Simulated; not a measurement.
A starting guess for AlGaAs2:

```
CELL_PARAMETERS angstrom
      4.00010     0.00000     0.00000
      0.00000     4.00010     0.00000
      0.00000     0.00000    22.62800
ATOMIC_POSITIONS crystal
  Ga 0.50000 0.00000 0.81275
  As 0.00000 0.00000 0.87517
  Ga 0.00000 0.50000 0.93758
  As 0.50000 0.50000 0.00000
  Ga 0.50000 0.00000 0.06242
  As 0.00000 0.00000 0.12483
  Ga 0.00000 0.50000 0.18725
  As 0.50000 0.50000 0.24966
  Al 0.50000 0.00000 0.31216
  As 0.00000 0.00000 0.37475
  Al 0.00000 0.50000 0.43733
  As 0.50000 0.50000 0.50000
  Al 0.50000 0.00000 0.56267
  As 0.00000 0.00000 0.62525
  Al 0.00000 0.50000 0.68784
  As 0.50000 0.50000 0.75034
```

### Question
What pressure and largest force component does PBE in a plane-wave PAW code find here?

### Answer
2.9 GPa and 0.11 eV/Å.

### Question
Cell and atoms are relaxed under the start's symmetry. What changes?

### Answer
The volume grows by 4.2 % and the energy changes by -9 meV/atom; space group P-4m2. Structure at the end of this first relaxation, on a coarse k-mesh:
```
CELL_PARAMETERS angstrom
      4.05951     0.00000     0.00000
      0.00000     4.05951     0.00000
      0.00000     0.00000    22.90309
ATOMIC_POSITIONS crystal
  Ga 0.50000 0.00000 0.81204
  As 0.00000 0.00000 0.87469
  Ga 0.00000 0.50000 0.93733
  As 0.50000 0.50000 0.00000
  Ga 0.50000 0.00000 0.06267
  As 0.00000 0.00000 0.12531
  Ga 0.00000 0.50000 0.18796
  As 0.50000 0.50000 0.25086
  Al 0.50000 0.00000 0.31295
  As 0.00000 0.00000 0.37530
  Al 0.00000 0.50000 0.43765
  As 0.50000 0.50000 0.50000
  Al 0.50000 0.00000 0.56235
  As 0.00000 0.00000 0.62470
  Al 0.00000 0.50000 0.68705
  As 0.50000 0.50000 0.74914
```

The start of the workflow was typed in or built on a structure type; neither database checked (COD, Materials Project) lists it. Its standing as an ambient phase is unchecked. The PBE relaxation kept the symmetry of its start; its stability against distortions is not shown here.

Potentials: the earlier of the program's two PAW sets.
